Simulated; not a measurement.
FePO4:
```
CELL_PARAMETERS angstrom
      3.90138     2.61612     0.00000
     -3.90138     2.61612     0.00000
      0.00000     0.00000     6.35712
ATOMIC_POSITIONS crystal
  Fe 0.00000 0.00000 0.00000
  Fe 0.00000 0.00000 0.50000
  P  0.34882 0.65118 0.25000
  P  0.65118 0.34882 0.75000
  O  0.24095 0.75905 0.05135
  O  0.75905 0.24095 0.94865
  O  0.75905 0.24095 0.55135
  O  0.24095 0.75905 0.44865
  O  0.70846 0.77761 0.25000
  O  0.29154 0.22239 0.75000
  O  0.77761 0.70846 0.75000
  O  0.22239 0.29154 0.25000
```
The run is spin-polarised; directions of the spins, atom by atom: ↑ ↓ 0 0 0 0 0 0 0 0 0 0.

Relaxed with r²SCAN.

### Question
Which orbitals make up the states near the band edges in DFT-r²SCAN with PAW potentials?

### Answer
Top 1 eV of the valence band: O 2p 83 %, Fe 3d 14 %. Bottom 1 eV of the conduction band: Fe 3d 87 %, O 2p 11 %. Projections are on Löwdin-orthogonalised atomic valence shells; empty p or d shells of many metals are not among them.

### Question
Tabulate the density of states.

### Answer
States/eV per cell of 12 atoms, in 0.25 eV bins, energy from the valence-band maximum.

```csv
E (eV),total,O 2p,Fe 3d,P 3p
-7.88,0.00,0.00,0.00,0.00
-7.63,0.00,0.00,0.00,0.00
-7.38,1.20,0.75,0.19,0.15
-7.13,6.62,3.71,1.76,0.71
-6.88,4.47,2.92,0.62,0.46
-6.63,6.46,4.15,1.04,0.73
-6.38,9.88,6.37,1.64,1.08
-6.13,4.40,2.89,0.64,0.48
-5.88,6.59,4.25,1.07,0.70
-5.63,8.09,4.88,1.90,0.69
-5.38,5.74,2.85,2.38,0.20
-5.13,8.84,3.69,4.60,0.18
-4.88,8.55,3.24,4.85,0.11
-4.63,3.91,1.81,1.80,0.11
-4.38,6.68,3.40,2.72,0.22
-4.13,11.16,6.71,3.57,0.30
-3.88,7.74,5.09,2.08,0.19
-3.63,8.62,6.09,1.87,0.23
-3.38,7.51,5.80,1.04,0.25
-3.13,9.00,7.10,1.10,0.30
-2.88,6.21,5.15,0.61,0.15
-2.63,5.11,4.35,0.45,0.10
-2.38,10.17,8.89,0.72,0.15
-2.13,4.92,4.31,0.34,0.08
-1.88,5.28,4.28,0.72,0.06
-1.63,9.89,8.12,1.31,0.07
-1.38,10.34,8.92,1.06,0.04
-1.13,13.27,11.79,1.11,0.06
-0.88,9.66,8.59,0.81,0.04
-0.63,5.99,5.12,0.67,0.05
-0.38,5.92,4.52,1.14,0.06
-0.13,3.80,2.74,0.89,0.03
0.12,0.00,0.00,0.00,0.00
0.37,0.00,0.00,0.00,0.00
0.62,0.00,0.00,0.00,0.00
0.87,0.00,0.00,0.00,0.00
1.12,0.00,0.00,0.00,0.00
1.37,0.00,0.00,0.00,0.00
1.62,7.50,0.44,6.94,0.02
1.87,4.86,0.47,4.29,0.03
2.12,11.64,1.70,9.74,0.07
2.37,0.00,0.00,0.00,0.00
2.62,3.74,0.60,2.87,0.07
2.87,4.22,0.88,3.15,0.02
3.12,0.04,0.01,0.03,0.00
3.37,1.80,0.30,1.26,0.05
3.62,6.20,1.32,4.27,0.10
3.87,0.00,0.00,0.00,0.00
4.12,0.00,0.00,0.00,0.00
4.37,0.00,0.00,0.00,0.00
4.62,0.00,0.00,0.00,0.00
4.87,0.00,0.00,0.00,0.00
5.12,0.00,0.00,0.00,0.00
5.37,0.00,0.00,0.00,0.00
5.62,0.00,0.00,0.00,0.00
5.87,0.00,0.00,0.00,0.00
6.12,0.00,0.00,0.00,0.00
6.37,0.12,0.00,0.00,0.00
```

Space group Cmcm. The workflow started from a Materials Project entry (that database holds measured and hypothetical structures alike); the Crystallography Open Database copy checked does not list it. COD files the formula under space group No. 14, 61, 62, 152. Whether it is the stable phase at ambient conditions was not checked. The r²SCAN relaxation kept the symmetry of its start, as lowered by the spin order; its stability against distortions is not shown here. The final state is antiferromagnetic, chosen from 2 collinear starts compared on coarse meshes (ties went to the first, and starts can fall back to one state), not a proven ground state. Other orbital occupations within this spin state were not tried. No Hubbard U is applied.

Potentials: the later of the program's two PAW sets.
